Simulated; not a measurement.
SiGe (P6_3mc), ideal shear of a crystal plane

Theory: DFT r2SCAN, scalar-relativistic, plane waves, PAW. The runs took a 500 eV cutoff, a Γ-centred 8×8×2 mesh and Gaussian smearing (0.05 eV). No spin polarisation. Energies are free energies at this smearing, counted from the undisturbed cell; pressure is positive in compression.

The undisturbed cell (as given, not relaxed at this level; it stands at 0.0 GPa, and it needn't be the usual structure):

```
CELL_PARAMETERS angstrom
-1.95223 -3.38135 0.00000
1.95223 -3.38135 0.00000
0.00000 0.00000 12.90157
ATOMIC_POSITIONS crystal
Si 0.33333 0.33333 0.09355
Si 0.33333 0.33333 0.59355
Si 0.66667 0.66667 0.84355
Si 0.66667 0.66667 0.34355
Ge 0.33333 0.33333 0.90645
Ge 0.33333 0.33333 0.40645
Ge 0.66667 0.66667 0.65645
Ge 0.66667 0.66667 0.15645
```

The cut lies on the cell's a–b face, a (0 0 1) plane (indices in the standard cell, whose axes needn't be the Cartesian ones shown) of area 13.20 Å², between layers 2.41 Å apart. Vector c is tilted by f times 1·a + 0·b (length 3.904 Å) with the atoms' Cartesian places fixed: one unrelaxed fault a cell. The traction is dγ/du, the slope of γ against the slip u in Å. Some rows repeat others by symmetry and weren't run.

```csv
f,γ (mJ/m²),traction (GPa)
0.0000,0,0.0
0.1000,91,4.8
0.2000,388,10.5
0.3000,900,15.3
0.4000,1497,13.4
0.5000,1791,-0.1
0.6000,1497,-13.4
0.7000,900,-15.3
0.8000,388,-10.5
0.9000,91,-4.8
```

Q: Read off the first barrier and the stress needed to climb it, and compare with Frenkel's sinusoid.

A: The first sampled maximum lies at f = 0.500, a slip of 1.95 Å, with γ ≈ 1791 mJ/m², which stands in for the unstable fault energy γ_us, and the steepest sampled slope before it is 15.3 GPa. A sinusoid γ = γ_us sin²(πu/λ) with its maximum there has λ = 3.90 Å and a largest slope πγ_us/λ = 14.4 GPa (1 mJ/m² per Å = 0.01 GPa). The stand-in is too high: the stress and forces give a traction of 0.9 GPa across the line at this point, so it is no saddle, and slip that bends off the line crosses lower.

Q: Is there a metastable fault on this line?

A: Apart from points where γ returns to about zero, no local minimum shows among the samples, so at this sampling the line offers no fault for a dislocation to split on; a fault can still lie off the line.

The cut is rigid; relaxing the faces lowers these energies and usually the stresses.

The gap closes along the scan, which can put kinks into the curve.